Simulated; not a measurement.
Polymorphs of TbSbO₄

These are results of an electronic-structure code, DFT PBE, scalar-relativistic, plane waves, PAW, and for the lanthanide a 4f-in-core norm-conserving potential, not measurements. All cells share a 690 eV cutoff and Γ-centred k meshes spaced at most about 0.3 Å⁻¹ (about 0.25 or finer for metals, 2π included). No spin polarisation.

Formation energies are uncorrected and refer to the elements' standard structures at the same level (O₂ as a molecule).

All energies are static (0 K, no zero-point motion). Larger cells and other orderings weren't all tried, so the list isn't exhaustive. These runs have no spin–orbit coupling, which can matter for Sb.

Invented guesses were relaxed alike, and ends that match in structure were merged. ΔE counts from the first row. Coordination counts O atoms around Sb and Tb (those within 1.25 times the shortest such distance or 1.15 times the sum of covalent radii, 1.27 where that leaves under three; a plus sign parts nearer from farther groups; the shortest distance is added where it exceeds 1.18 times the sum of covalent radii). The ends were matched against large subsets of the Crystallography Open Database and the Materials Project, so a missing match doesn't prove that a structure is unreported.

```
#          reached from  type and space group  atoms  Å³/atom             coordination  ΔE (meV/atom)  gap on mesh (eV)  in databases
1   KLaF4 type (P4/mmm)      P4/mmm (No. 123)      6     12.1               Tb 8, Sb 8              0              0.00      no match
2   LaSiNi4 type (Cmmm)         Cmmm (No. 65)      6     13.1          Tb 2+12, Sb 4+4            700              0.00      no match
3           random cell      P6/mmm (No. 191)      6     12.2  Tb 12, Sb 12 from 2.7 Å           1197              0.00      no match
4  CeGaNi4 type (P-6m2)       P-6m2 (No. 187)      6     13.4   Tb 15 from 3.1 Å, Sb 6           1886              0.00      no match
5  LuNi4Sn type (F-43m)       F-43m (No. 216)      6     12.6  Tb 12, Sb 12 from 2.8 Å           2177              0.00      no match
```

The lowest: Space group P4/mmm (No. 123), tetragonal, a = 3.679 Å, c = 5.375 Å. Around Tb lie 8 O at 2.34 Å; Sb has 8 O at 2.21 Å; O has 2 Sb at 2.21 Å, 2 Tb at 2.34 Å, 5 O at 2.47–2.60 Å and 1 O at 2.91 Å. Its energy over the elements is −2.03 eV/atom. A negative formation energy is needed for stability but isn't enough: competing phases decide. An observed structure of this formula, if there is one, may be missing.

```
Tb Sb O
1.0
     3.67871    0.00000    0.00000
     0.00000    3.67871    0.00000
     0.00000    0.00000    5.37517
Tb Sb O
1 1 4
Direct
  0.50000 0.50000 0.50000
  0.00000 0.00000 0.00000
  0.50000 0.00000 0.77056
  0.00000 0.50000 0.22944
  0.50000 0.00000 0.22944
  0.00000 0.50000 0.77056
```

The second: Space group Cmmm (No. 65), orthorhombic, a = 5.837 Å, b = 6.128 Å, c = 4.383 Å. Tb is surrounded by 2 O at 2.06 Å, 12 O at 3.05–3.09 Å and 8 Sb at 3.65–3.77 Å; Sb is surrounded by 4 O at 2.12 Å, 4 O at 2.41 Å and 8 Tb at 3.65–3.77 Å; O on a site of symmetry m2m is surrounded by 1 O at 2.01 Å, 1 Tb at 2.06 Å and 2 Sb at 2.41 Å; O on a site of symmetry 2/m is surrounded by 2 Sb at 2.12 Å. Counting O atoms around Sb and Tb, the first has Tb 8, Sb 8 and the second has Tb 2+12, Sb 4+4. Cells relaxed within their symmetry can be saddle points.

```
Tb Sb O
1.0
     2.91869   -3.06422    0.00000
     2.91869    3.06422    0.00000
     0.00000    0.00000    4.38306
Tb Sb O
1 1 4
Direct
  0.00000 0.00000 0.00000
  0.50000 0.50000 0.50000
  0.33609 0.66391 0.00000
  0.66391 0.33609 0.00000
  0.50000 0.00000 0.50000
  0.00000 0.50000 0.50000
```

Some types were kept out of the candidates beforehand, so the set may lack a known form.

The lanthanide is trivalent by construction, without f bands, f moments or other valences. The reference runs of the other elements, and any phases without the lanthanide, used 420 eV, which shifts energies against them by under 10 meV/atom. The lanthanide's reference is the lowest of its hcp, dhcp and fcc cells.
